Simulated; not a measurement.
BaMgF4 in space group Cmcm (No. 63; Pearson symbol oS24) at seven volumes, plane-wave PAW PBEsol, shape and atoms relaxed at each. One row is withheld.

```json
[
 {"V (Å³/atom)": "12.914", "P (GPa)": "6.04", "gap on the k-mesh (eV)": "7.56"},
 {"V (Å³/atom)": "13.340", "P (GPa)": "?", "gap on the k-mesh (eV)": "?"},
 {"V (Å³/atom)": "13.766", "P (GPa)": "1.61", "gap on the k-mesh (eV)": "7.26"},
 {"V (Å³/atom)": "14.191", "P (GPa)": "-0.01", "gap on the k-mesh (eV)": "7.06"},
 {"V (Å³/atom)": "14.617", "P (GPa)": "-1.31", "gap on the k-mesh (eV)": "6.82"},
 {"V (Å³/atom)": "15.043", "P (GPa)": "-2.45", "gap on the k-mesh (eV)": "6.59"},
 {"V (Å³/atom)": "15.469", "P (GPa)": "-3.46", "gap on the k-mesh (eV)": "6.40"}
]
```

### Question
Fit the shown pressures and predict the withheld one.

### Answer
Third-order Birch–Murnaghan: P = (3/2)B₀(x^(7/2) − x^(5/2))[1 + (3/4)(B′ − 4)(x − 1)] with x = (V₀/V)^(2/3). Least squares on the six rows gives V₀ = 14.193 Å³/atom, B₀ = 49.79 GPa, B′ = 5.26. At V = 13.340, x = 1.0422 and P = 3.63 GPa. The run itself gave 3.60 GPa.

### Question
Do the same for the gap.

### Answer
A parabola in y = ln(V/V₀) gives E_g = 7.05 + (-6.7)y + (-12)y² eV; at y = -0.0620 that is 7.41 eV. The run gave 7.41 eV.

The workflow started from a Materials Project entry (that database holds measured and hypothetical structures alike); the Crystallography Open Database copy checked does not list it. COD files the formula under space group No. 36. Its standing as an ambient phase is unchecked. Symmetry was held in the PBEsol relaxation. At this level the phase is dynamically unstable (imaginary phonons). Spin–orbit coupling is left out wherever it is not named.

Potentials: the earlier of the program's two PAW sets. The files were generated under PBE; for other functionals the program regenerates the frozen cores, and for LDA and PBEsol the local potential too.
